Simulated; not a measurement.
AlP:
```cif
data_Al3P3
_chemical_formula_sum 'Al3 P3'
_space_group_name_H-M_alt 'P6222'
_space_group_IT_number 180
_space_group_name_Hall 'P 62 2 (0 0 4)'
_cell_length_a 3.82094
_cell_length_b 3.82094
_cell_length_c 8.63262
_cell_angle_alpha 90.000
_cell_angle_beta 90.000
_cell_angle_gamma 120.000
loop_
_atom_site_label
_atom_site_type_symbol
_atom_site_symmetry_multiplicity
_atom_site_Wyckoff_symbol
_atom_site_fract_x
_atom_site_fract_y
_atom_site_fract_z
_atom_site_occupancy
Al1 Al 3 d 0.50000 0.00000 0.50000 1
P1 P 3 c 0.50000 0.00000 0.00000 1
```

Relaxed at zero pressure with plane-wave PAW PBEsol.

Q: The volume is lowered by 6 % and shape and atoms relax at that volume. What pressure results, and how do the axes share the change?

A: 6.7 GPa; a -2.3 %, b -2.3 %, c -1.5 %; the energy rises by 22 meV/atom.

Q: The gap sampled on the k-mesh is 0.84 eV before. And after?

A: 0.73 eV.

Q: Give the new structure.

A: 
Space group P6₂22 (No. 180); a = 3.734 Å, b = 3.734 Å, c = 8.499 Å, α = 90.00°, β = 90.00°, γ = 120.00°

| atom | site | symmetry | x | y | z |
|---|---|---|---|---|---|
| Al | 3d | 222 | 0.5000 | 0.0000 | 0.5000 |
| P | 3c | 222 | 0.5000 | 0.0000 | 0.0000 |

The phase is kept; no other phase was compared at this pressure.

Space group P6_222. The start of the workflow was typed in or built on a structure type; neither database checked (COD, Materials Project) lists it. It is not the phase usual at ambient conditions (space group No. 216). The PBEsol relaxation kept the symmetry of its start; of distortions, only those at the zone centre were tested.

Potentials: the earlier of the program's two PAW sets. The files were generated under PBE; for other functionals the program regenerates the frozen cores, and for LDA and PBEsol the local potential too.
